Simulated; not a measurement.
Problem. ZnAu (CsCl type, Pm-3m) is relaxed with the unnamed program at the PBE level (PAW). What lattice parameters of the conventional cell result?

Solution. a = 3.187 Å.

Symmetry was held in the PBE relaxation; of distortions, only those at the zone centre were tested. Scalar-relativistic: spin–orbit coupling is off unless named, which matters more the heavier the elements.

Potentials: the later of the program's two PAW sets.
